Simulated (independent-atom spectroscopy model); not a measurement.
Line intensities are computed for a thin foil, without absorption or detector efficiency. Only a fixed set of main lines is modelled (Kα, Kβ; from Sc Lℓ, Lη, Lα, Lβ1-4,6,15, Lγ1-3; from Gd Mα and Mβ, which are rough), and Siegbahn partners within 80 eV are merged at their weighted mean. Lines under 0.5 % are left out. Conditions: 60 keV beam, spectrum up to 10 keV.

Q: Which composition gives this spectrum?

```
energy (keV)  relative intensity
       1.254               100.0
       2.377                 1.9
       2.519                0.56
       2.696                50.8
       2.834                18.4
       2.906                 4.2
       3.001                 3.4
       3.144                 1.3
       3.364                0.73
```

In this model the signal per atom, relative to the largest, is 0.788 for the peak at 1.254, 1.00 for the peak at 2.696.

A. Mg₅Rh₂
B. MgRh
C. Mg₂Rh
D. MgRh₅

A: A. Assignments: 1.254 Mg Kα1,2, 2.377 Rh Lℓ, 2.519 Rh Lη, 2.696 Rh Lα1,2, 2.834 Rh Lβ1, 2.906 Rh Lβ3,4, 3.001 Rh Lβ2,15, 3.144 Rh Lγ1, 3.364 Rh Lγ2,3. Intensity over signal per atom gives Mg 100.0/0.788 ≈ 130, Rh 50.8/1.00 ≈ 51, in the ratio 5 : 2.
